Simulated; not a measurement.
MgSnN₂:
```
CELL_PARAMETERS angstrom
      5.91213     0.00000     0.00000
      0.00000     6.88469     0.00000
      0.00000     0.00000     5.47697
ATOMIC_POSITIONS crystal
  Mg 0.58322 0.87548 0.99290
  Mg 0.41678 0.12452 0.49290
  Mg 0.91678 0.37548 0.49290
  Mg 0.08322 0.62452 0.99290
  Sn 0.58321 0.37426 0.99573
  Sn 0.41679 0.62574 0.49573
  Sn 0.91679 0.87426 0.49573
  Sn 0.08321 0.12574 0.99573
  N  0.57863 0.37779 0.37515
  N  0.42137 0.62221 0.87515
  N  0.92137 0.87779 0.87515
  N  0.07863 0.12221 0.37515
  N  0.58510 0.87257 0.37722
  N  0.41490 0.12743 0.87722
  N  0.91490 0.37257 0.87722
  N  0.08510 0.62743 0.37722
```

DFT-PBEsol with PAW potentials gives a gap of 1.12 eV without spin–orbit coupling, maximum at Γ, minimum at Γ.

**Question.** What happens when spin–orbit coupling is switched on?

**Answer.** The gap stays essentially unchanged, to 1.12 eV; maximum on the Γ–X line, 5 % of the way from Γ, minimum at Γ.

Space group Pna2_1. Symmetry was held in the PBEsol relaxation.

Potentials: the later of the program's two PAW sets.
